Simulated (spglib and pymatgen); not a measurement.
# CrPdO$_{2}$ in R-3m

```cif
data_Cr3O6Pd3
_chemical_formula_sum 'Cr3 Pd3 O6'
_space_group_name_H-M_alt 'R-3m :H'
_space_group_IT_number 166
_space_group_name_Hall '-R 3 2"'
_cell_length_a 2.94411
_cell_length_b 2.94411
_cell_length_c 18.05819
_cell_angle_alpha 90.000
_cell_angle_beta 90.000
_cell_angle_gamma 120.000
loop_
_atom_site_label
_atom_site_type_symbol
_atom_site_symmetry_multiplicity
_atom_site_Wyckoff_symbol
_atom_site_fract_x
_atom_site_fract_y
_atom_site_fract_z
_atom_site_occupancy
Cr1 Cr 3 b 0.00000 0.00000 0.50000 1
Pd1 Pd 3 a 0.00000 0.00000 0.00000 1
O1 O 6 c 0.00000 0.00000 0.11133 1
```

Task: Do the factor-group analysis of the Γ-point phonons.

Result: Point group -3m, 4 atoms in the primitive cell, 12 modes. Γ = A1g + Eg + 3A2u + 3Eu. Acoustic: A2u + Eu. IR active: 2A2u + 2Eu. Raman active: A1g + Eg. Silent: none. (Labels as in phonopy's character tables, standard setting.)

Coordinates from mp-1063607 of the Materials Project (computed, not measured). (spglib and pymatgen; tolerance 0.01 Å.)
